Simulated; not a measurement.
TiPbO3:
```
TiPbO3
1.0
    3.84229     0.00000     0.00000
    0.00000     3.84229     0.00000
    0.00000     0.00000     4.48474
Ti Pb O
1 1 3
Cartesian
  1.92115   1.92115   2.13016
  0.00000   0.00000   0.10535
  1.92115   1.92115   3.87144
  1.92115   0.00000   1.66895
  0.00000   1.92115   1.66895
```

Relaxed with r²SCAN.

Question: Give the Bader charges and basin volumes of the independent atoms, r²SCAN in a plane-wave PAW code.

Answer: 

```
atom  Bader charge (e)  Bader volume (Å³)
----  ----------------  -----------------
Ti1              +2.28                7.4
Pb2              +1.43               19.9
O3               -1.17               13.6
O4               -1.27               12.7
```

Space group P4mm. Its axis ratio c/a = 1.17 departs by over 6 % from that of the usual cell of this phase: another minimum, or an error of the functional. The cell was relaxed with r²SCAN under the symmetry of its start; whether a distortion lowers the energy is not shown. The run is not spin-polarised. Spin–orbit coupling is left out wherever it is not named.

Potentials: the later of the program's two PAW sets.
